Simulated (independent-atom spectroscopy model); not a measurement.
## LiPH₂O₃: X-ray fluorescence

Material: LiPH₂O₃, density 1.935 g/cm³ (from a DFT-relaxed cell). Simulated primary fluorescence of a thick homogeneous sample (Sherman equation, xraylib cascade cross sections); no secondary enhancement or detector response. Only a fixed set of main lines is modelled (Kα, Kβ; from Sc Lℓ, Lη, Lα, Lβ1-4,6,15, Lγ1-3; from Gd Mα and Mβ, which are rough), and Siegbahn partners within 80 eV are merged at their weighted mean. Lines under 1 keV or 0.3 % are left out.

Input settings:

```yaml
task: "xrf"
elements: ["Li", "P", "H", "O"]
counts: [1, 1, 2, 3]
density: 1.935   # g/cm^3
photon_energy: 20.216   # keV
incidence_angle: 45   # deg
take_off_angle: 45   # deg
```

Conditions: 20.216 keV photons, incidence 45°, take-off 45° from the surface.

| energy (keV) | assignment | relative intensity | depth (μm) |
| --- | --- | --- | --- |
| 2.010 | P Kα1,2 | 100.0 | 7.6 |
| 2.136 | P Kβ1,3 | 5.3 | 9.0 |

The depth is the 1/e sampling depth of each line in this geometry.

No peak is listed for Li, H, O: its lines are not excited, lie outside the range or fall under the cut.
